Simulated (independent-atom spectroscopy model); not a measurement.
# CeAgP₂Se₆: ion backscattering

Material: CeAgP₂Se₆, density 5.149 g/cm³ (from a DFT-relaxed cell). Calculated for a thin film: kinematic factor at the mean atomic weight, Rutherford cross section in the laboratory frame with L'Ecuyer screening, area = atoms × cross section. Energy loss, isotope splitting and nuclear resonances are left out, resolution is ideal, and atoms about as light as the ion give no peak.

Conditions: 2.3 MeV ⁴He ions, scattering angle 170°.

```csv
energy (keV),assignment,relative intensity,kinematic factor,cross section (b/sr)
1373,P,6.3,0.5970,0.216
1880,Se,100.0,0.8176,1.14
1985,Ag,31.8,0.8630,2.18
2053,Ce,48.4,0.8928,3.31
```

**Question.** How do the shares of the listed intensity compare with the atomic fractions?

**Answer.** Se: 53.6 % of the intensity, 60.0 % of the atoms; Ce: 26.0 % of the intensity, 10.0 % of the atoms; Ag: 17.1 % of the intensity, 10.0 % of the atoms; P: 3.4 % of the intensity, 20.0 % of the atoms. The Rutherford cross section grows roughly as Z².
